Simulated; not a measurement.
Starting cell, Ta2N (anti-CdI2 type):

```
CELL_PARAMETERS angstrom
      3.05015     0.00000     0.00000
     -1.52508     2.64151     0.00000
      0.00000     0.00000     4.79960
ATOMIC_POSITIONS crystal
  N  0.00000 0.00000 0.00000
  Ta 0.33333 0.66667 0.25532
  Ta 0.66667 0.33333 0.74468
```

Scan: atom 1 (N, nearest neighbour Ta at 2.145 Å; its periodic images, 3.1 Å or more away, move with it) is displaced along Cartesian [110], direction (0.707, 0.707, 0.000) in Cartesian axes, by s. The other atoms stay.

The numbers are results of PBEsol-D3(BJ) (plane waves to 420 eV, PAW, scalar-relativistic), not measurements. k mesh 14×14×8 (Γ-centred), Fermi-Dirac smearing 0.05 eV. Energies are smeared free energies. With partly filled bands, energies and forces of such displacements shift with the k mesh and the smearing. Spin-orbit coupling is left out, though Ta is heavy. Ta2N is run without spin polarisation. Ta2N was placed on the CdI2 prototype; in this space group it isn't among the measured cells at hand, so whether it has been observed is unchecked. Ta2N was relaxed with its symmetry unable to fall. The PAW data are the program's earlier set. The zero of ΔE is the undisplaced structure. The last digit holds for this mesh only.

```
s (Å)   ΔE (meV/cell)
------  -------------
-0.430         1455.8
-0.344          924.8
-0.258          516.8
-0.172       withheld
-0.086           56.7
0.000             0.0
0.086            56.7
0.172        withheld
0.258           516.8
0.344           924.8
0.430          1455.8
```

### Question
Fit an even polynomial form (powers 2, 4, 6) to the given rows and predict ΔE at s = -0.172.

### Answer
Least squares on the 9 given rows: ΔE = (7686)·s² + (1239)·s⁴ + (-1210)·s⁶, in meV/cell with s in Å; root-mean-square residual 0.11 meV/cell. At -0.172 the fit gives 228.4 meV/cell; the calculation gives 228.7 meV/cell, so the interpolation is off by -0.3 (-0.1 %). The quadratic term alone would give 227.4 meV/cell.

(For displaced atoms, the force is minus the slope of the energy, and its curvature is a force constant, which sets phonon frequencies.)
